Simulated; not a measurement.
YOF:
```yaml
crystal:
  lattice:
    - [1.86885, 1.07898, 6.19105]
    - [-1.86885, 1.07898, 6.19105]
    - [0.00000, -2.15796, 6.19105]
  atoms:
    - { symbol: Y, position: [0.74180, 0.74180, 0.74180] }
    - { symbol: Y, position: [0.25820, 0.25820, 0.25820] }
    - { symbol: O, position: [0.62119, 0.62119, 0.62119] }
    - { symbol: O, position: [0.37881, 0.37881, 0.37881] }
    - { symbol: F, position: [0.13043, 0.13043, 0.13043] }
    - { symbol: F, position: [0.86957, 0.86957, 0.86957] }
```

Relaxed with LDA.

### Question
Give the optical modes at the zone centre with their infrared and Raman activity from DFPT, the unnamed program at the LDA level (PAW).

### Answer
Transverse frequencies, without the LO–TO term; a row sums one degenerate level.

```
ω (cm⁻¹)  degeneracy  IR ((D/Å)²/amu)  Raman (Å⁴/amu)  activity  symmetry
--------  ----------  ---------------  --------------  --------  --------
140                2             0.00             4.1     Raman        Eg
242                2            26.46               0        IR        Eu
250                1             0.00             6.4     Raman       A1g
263                1            18.41               0        IR       A2u
316                2             0.00             5.1     Raman        Eg
364                1             0.00            0.29     Raman       A1g
431                2            31.20               0        IR        Eu
478                2             0.00              54     Raman        Eg
481                1             0.00             9.3     Raman       A1g
492                1             5.19               0        IR       A2u
```

### Question
How high does the top mode go among those that the LO–TO term moves?

### Answer
610 cm⁻¹ for q along x, 610 cm⁻¹ for q along y, 587 cm⁻¹ for q along z.

Space group R-3m. The workflow started from a Materials Project entry (that database holds measured and hypothetical structures alike); the Crystallography Open Database files this formula in space group No. 166, but the cells were not matched. Whether it is the stable phase at ambient conditions was not checked. The LDA relaxation kept the symmetry of its start; whether a distortion lowers the energy is not shown. The run is not spin-polarised.

Potentials: the earlier of the program's two PAW sets. The files were generated under PBE; for other functionals the program regenerates the frozen cores, and for LDA and PBEsol the local potential too.
